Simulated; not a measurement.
Data:

TiO$_{2}$:
```xyz
12
Lattice="4.5450 0.0000 0.0000 0.0000 5.5136 0.0000 0.0000 0.0000 4.8941" Properties=species:S:1:pos:R:3 pbc="T T T"
Ti     2.2725     3.7256     3.6706
Ti     2.2725     1.7880     1.2235
Ti     0.0000     4.5449     1.2235
Ti     0.0000     0.9688     3.6706
O      3.3128     3.4086     0.3957
O      1.2322     2.1050     4.4984
O      3.5047     4.8618     2.8428
O      1.0403     0.6518     2.0513
O      1.0403     4.8618     4.4984
O      3.5047     0.6518     0.3957
O      1.2322     3.4086     2.0513
O      3.3128     2.1050     2.8428
```

This is the r²SCAN-relaxed structure.

All from r²SCAN in a plane-wave PAW code, unless another level is named. Predict the Bader charges.

Ti +2.37, O -1.18 e.

Space group Pbcn. This is a known high-pressure phase of the composition, computed here at zero pressure and temperature. The r²SCAN relaxation kept the symmetry of its start; whether a distortion lowers the energy is not shown. No spin polarisation was allowed.

Potentials: the later of the program's two PAW sets.
